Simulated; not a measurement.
SnTe (rock salt), relaxed with HSE06 (plane waves, PAW): a = b = c = 6.364 Å, α = β = γ = 90.00°.

| Quantity | Result |
|---|---|
| gap (eV) | 0.23 |
| B₀ by P(V) fit (GPa) | 43.4 |

Problem. The same phase is relaxed and computed with PBE in the same code. What are the cell and these values now?

Solution. a = b = c = 6.4095 Å, α = β = γ = 90.00°.

gap (eV): 0.05
B₀ by P(V) fit (GPa): 40.2

All cells were relaxed under the symmetry of their starts (and spin orders); stability against distortions was not tested throughout. Scalar-relativistic: spin–orbit coupling is off unless named, which matters more the heavier the elements.

Potentials: the earlier of the program's two PAW sets. The files were generated under PBE; for other functionals the program regenerates the frozen cores, and for LDA and PBEsol the local potential too.

The program is a plane-wave DFT code.
